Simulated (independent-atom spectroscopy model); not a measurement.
## X-ray reflectivity of HfO₂ / SiC

Model calculation of the specular X-ray reflectivity by Parratt recursion with Névot-Croce roughness and Henke factors; no beam divergence or background; θ is the grazing angle of incidence, not 2θ. Photon energy 8047.8 eV; layers from the top.

| layer | density (g/cm³) | thickness (nm) | roughness of its top (nm) |
| --- | --- | --- | --- |
| HfO₂ | 9.47 | 1.62 | 0.54 |
| SiC | 3.21 | substrate | 0.34 |

```csv
θ (°),log₁₀ R
0.1,-0.02
0.15,-0.03
0.2,-0.04
0.25,-0.08
0.3,-0.78
0.35,-1.11
0.4,-1.34
0.45,-1.51
0.5,-1.66
0.55,-1.79
0.6,-1.91
0.65,-2.02
0.7,-2.12
0.75,-2.21
0.8,-2.31
0.85,-2.40
0.9,-2.49
0.95,-2.57
1,-2.66
1.05,-2.74
1.1,-2.83
1.15,-2.91
1.2,-3.00
1.25,-3.08
1.3,-3.17
1.35,-3.26
1.4,-3.34
1.45,-3.43
1.5,-3.53
1.55,-3.62
1.6,-3.71
1.65,-3.81
1.7,-3.91
1.75,-4.01
1.8,-4.12
1.85,-4.22
1.9,-4.33
1.95,-4.45
2,-4.56
2.05,-4.69
2.1,-4.81
2.15,-4.94
2.2,-5.07
2.25,-5.21
2.3,-5.35
2.35,-5.50
2.4,-5.64
2.45,-5.79
2.5,-5.93
2.55,-6.06
```

The reflectivity stays below one half from 0.3° on. Away from its ends the grid shows no minima deeper than 0.02 in log₁₀ R, and log₁₀ R is -6.1 at 2.55°.
